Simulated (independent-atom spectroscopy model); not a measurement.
Ion backscattering of Cr₂SiO₄

Material: Cr₂SiO₄, density 4.27 g/cm³ (from a cell in the Crystallography Open Database). Simulated ion backscattering from a thin film (Rutherford cross sections with L'Ecuyer screening, mean atomic weights, no energy loss or resonances); ideal resolution, and atoms about as light as the ion give no peak.

Conditions: 1.5 MeV ⁴He ions, scattering angle 150°.

```csv
energy (keV),assignment,relative intensity,kinematic factor,cross section (b/sr)
577,O,20.1,0.3848,0.151
878,Si,16.6,0.5852,0.499
1125,Cr,100.0,0.7498,1.50
```
